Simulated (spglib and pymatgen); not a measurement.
CaF₂ in Pnma

Space group Pnma (No. 62); a = 5.929 Å, b = 3.564 Å, c = 6.992 Å, α = 90.00°, β = 90.00°, γ = 90.00°

```tsv
atom	site	symmetry	x	y	z
Ca	4c	.m.	0.2491	0.2500	0.8881
F	4c	.m.	0.4786	0.2500	0.1657
F	4c	.m.	0.1435	0.7500	0.0735
```

### Question
Expand the sites to the full conventional cell.

### Answer
12 atoms, in fractional coordinates:

```csv
atom,x,y,z
Ca,0.2491,0.2500,0.8881
Ca,0.2509,0.7500,0.3881
Ca,0.7491,0.2500,0.6119
Ca,0.7509,0.7500,0.1119
F,0.0214,0.7500,0.6657
F,0.4786,0.2500,0.1657
F,0.5214,0.7500,0.8343
F,0.9786,0.2500,0.3343
F,0.1435,0.7500,0.0735
F,0.3565,0.2500,0.5735
F,0.6435,0.7500,0.4265
F,0.8565,0.2500,0.9265
```

The structure is the DFT-relaxed one (GGA, GGA+U or r2SCAN) of Materials Project entry mp-10464. Worked out with spglib and pymatgen to 0.01 Å.
